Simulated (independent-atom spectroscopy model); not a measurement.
**ZrIn: ion backscattering**

Material: ZrIn, density 7.788 g/cm³ (from a DFT-relaxed cell). Simulated ion backscattering from a thin film (Rutherford cross sections with L'Ecuyer screening, mean atomic weights, no energy loss or resonances); ideal resolution, and atoms about as light as the ion give no peak.

Conditions: 2.3 MeV ⁴He ions, scattering angle 170°.

```tsv
energy (keV)	assignment	relative intensity	kinematic factor	cross section (b/sr)
1932	Zr	66.7	0.8401	1.58
2003	In	100.0	0.8707	2.36
```
